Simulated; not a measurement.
A: ZnS (wurtzite), a = 3.8451 Å, b = 3.8451 Å, c = 6.3057 Å, α = 90.00°, β = 90.00°, γ = 120.00°
B: CdSe (wurtzite), a = b = 4.3828 Å, c = 7.1560 Å, α = β = 90.00°, γ = 120.00°
C: IrO$_{2}$ (rutile), a = b = 4.5293 Å, c = 3.1798 Å, α = β = γ = 90.00°
D: hypothetical Al2O3 (space group Cc), a = 9.8224 Å, b = 5.5302 Å, c = 5.6986 Å, α = 90.00°, β = 122.85°, γ = 90.00°

Scan: energy against volume (even scaling of the relaxed cell, symmetry kept). One method and one kind of scan serve all of them; meshes and ranges differ. Al2O3 was placed on the given prototype; in this space group it isn't among the measured cells at hand, so it is a hypothetical phase, unless it forms under other conditions; the measured ambient cells at hand have space group No. 167. All were relaxed with their symmetry unable to fall. IrO2 is run without spin polarisation and with no Hubbard U. Spin-orbit coupling is left out.

Task: Rank these by bulk modulus at fixed cell shape (fitted) (highest first), as PBE (plane waves to 420 eV, PAW, scalar-relativistic) gives it.

Result: C (274 GPa), D (99 GPa), A (69.1 GPa), B (44.6 GPa)

(Under strain, the slope of the energy per volume gives the stress and its curvature an elastic modulus.)
